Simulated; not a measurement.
SnS2 in space group Ibam (No. 72; S on 8j, Sn on 4a) at seven volumes, DFT-PBE with PAW potentials, shape and atoms relaxed at each. One row is withheld.

```csv
V (Å³/atom),P (GPa),gap on the k-mesh (eV)
34.634,?,?
35.776,0.11,2.22
36.918,0.05,2.25
38.060,0.00,2.28
39.201,-0.03,2.31
40.343,-0.06,2.34
41.485,-0.09,2.36
```

Task: Fit the shown pressures and predict the withheld one.

Result: P = (3/2)B₀(x^(7/2) − x^(5/2))[1 + (3/4)(B′ − 4)(x − 1)] with x = (V₀/V)^(2/3). Least squares on the six rows gives V₀ = 38.176 Å³/atom, B₀ = 1.4 GPa, B′ = 6.32. At V = 34.634, x = 1.0671 and P = 0.18 GPa. The run itself gave 0.20 GPa.

Task: Do the same for the gap.

Result: A parabola in y = ln(V/V₀) gives E_g = 2.28 + (1.0)y + (-1)y² eV; at y = -0.0974 that is 2.18 eV. The run gave 2.19 eV.

A made-up cell: these elements were put on the sites of a structure type; neither database checked (COD, Materials Project) lists it. It is not the phase usual at ambient conditions (space group No. 164). The PBE relaxation kept the symmetry of its start; whether a distortion lowers the energy is not shown. A crystal of weakly bound chains computed without a dispersion correction: the cell and the soft elastic constants depend strongly on that. Spin–orbit coupling is left out wherever it is not named.

Potentials: the later of the program's two PAW sets.
